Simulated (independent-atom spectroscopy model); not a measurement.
Simulated survey. Each area is atoms × Dirac-Hartree-Slater cross section × dipole angular factor (unpolarised light) × TPP-2M mean free path, with flat transmission and tabulated elemental binding energies, so there are no chemical shifts. The TPP-2M gap parameter is set to 0, which shortens the paths if the solid is an insulator. Listed are full shells bound by more than 14 eV, with kinetic energy above 150 eV and area above 1 % of the strongest (a doublet is listed only if both partners pass the cuts on binding and kinetic energy, and then whole if its stronger partner passes 1 %); Auger lines and the 2s levels of N, O and F are left out, and shallow levels are bands in real solids. Conditions: photon energy 1486.7 eV, 54.7° between source and analyser; density 9.106 g/cm³.

Question: Which composition gives this spectrum?

```
binding energy (eV)  relative intensity
               14.8                 1.1
               17.0                0.57
               18.1                13.3
               20.7                 9.4
               83.3                10.9
               89.9                 9.4
               92.6                 6.5
              106.4                 4.2
              136.9               100.0
              141.7                78.4
              147.0                 4.3
              178.6                 7.0
              192.0                 3.4
              253.5                 2.8
              412.2                87.1
              434.3                58.4
              643.5                35.8
              761.9                10.6
              780.5                41.3
              795.7                28.1
              891.8                 8.7
             1063.0                13.6
             1137.0                 5.5
             1293.0                 2.8
```

In this model the signal per atom, relative to the largest, is 1.00 for the peak at 780.5, 0.806 for the peak at 136.9.

A. BaPb₃
B. BaPb
C. Ba₃Pb₅
D. Ba₂Pb

Answer: A. Assignments: 14.8 Ba 5p3/2, 17.0 Ba 5p1/2, 18.1 Pb 5d5/2, 20.7 Pb 5d3/2, 83.3 Pb 5p3/2, 89.9 Ba 4d5/2, 92.6 Ba 4d3/2, 106.4 Pb 5p1/2, 136.9 Pb 4f7/2, 141.7 Pb 4f5/2, 147.0 Pb 5s, 178.6 Ba 4p3/2, 192.0 Ba 4p1/2, 253.5 Ba 4s, 412.2 Pb 4d5/2, 434.3 Pb 4d3/2, 643.5 Pb 4p3/2, 761.9 Pb 4p1/2, 780.5 Ba 3d5/2, 795.7 Ba 3d3/2, 891.8 Pb 4s, 1063.0 Ba 3p3/2, 1137.0 Ba 3p1/2, 1293.0 Ba 3s. Intensity over signal per atom gives Ba 41.3/1.00 ≈ 41, Pb 100.0/0.806 ≈ 120, in the ratio 1 : 3.
